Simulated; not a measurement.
Phonons of ZnSnP2 (chalcopyrite) at Γ, N = (0.5, 0.0, 0.0), X = (0.5, 0.5, 0.0), M = (0.5, 0.5, 0.5).

ZnSnP₂ (chalcopyrite)

```
ZnSnP2
1.0
   -2.85117     2.85117     5.71777
    2.85117    -2.85117     5.71777
    2.85117     2.85117    -5.71777
Zn Sn P
2 2 4
Direct
  0.75000   0.25000   0.50000
  0.00000   0.00000   0.00000
  0.25000   0.75000   0.50000
  0.50000   0.50000   0.00000
  0.10277   0.12500   0.47777
  0.64723   0.62500   0.52223
  0.37500   0.89723   0.02223
  0.87500   0.35277   0.97777
```

The numbers are results of PBE (plane waves to 420 eV, PAW, scalar-relativistic), not measurements. DFPT wavenumbers on a 6×6×6 k mesh, in cm⁻¹; i marks imaginary ones, q is in fractions of the reciprocal vectors of the cell shown, and the three acoustic modes at Γ are left out. The non-analytic (LO-TO) term is not included, so polar modes at Γ have their transverse values. The crystal is a semiconductor at this level, with a PBE gap of 0.68 eV; denser meshes were not tried for the phonons. Relaxed ZnSnP2 has the space group of a phase filed in the COD or a table of measured cells, and wasn't matched to it further. ZnSnP2 was relaxed with its symmetry unable to fall.

| q | wavenumbers (cm⁻¹) |
|---|---|
| Γ | 82 (×2), 96, 99, 110 (×2), 167 (×2), 193, 287, 289, 298 (×2), 302, 309 (×2), 317 (×2), 318, 335, 337 |
| N = (0.5, 0.0, 0.0) | 67, 76, 80, 85, 86, 89, 108, 110, 128, 143, 163, 165, 286, 293, 297, 300, 301, 305, 313, 313, 333, 333, 335, 338 |
| X = (0.5, 0.5, 0.0) | 62 (×2), 64 (×2), 76 (×2), 101 (×2), 151 (×2), 179 (×2), 290 (×2), 298 (×2), 311 (×2), 313 (×2), 321 (×2), 334 (×2) |
| M = (0.5, 0.5, 0.5) | 68 (×2), 71 (×2), 82 (×2), 83 (×2), 131 (×2), 189 (×2), 296 (×2), 307 (×2), 310 (×2), 316 (×2), 318 (×2), 331 (×2) |

The structure shows no imaginary mode at these points (lowest 62 cm⁻¹ at X = (0.5, 0.5, 0.0)); other wave vectors were not tested.

Highest mode: 338 cm⁻¹ at N = (0.5, 0.0, 0.0).
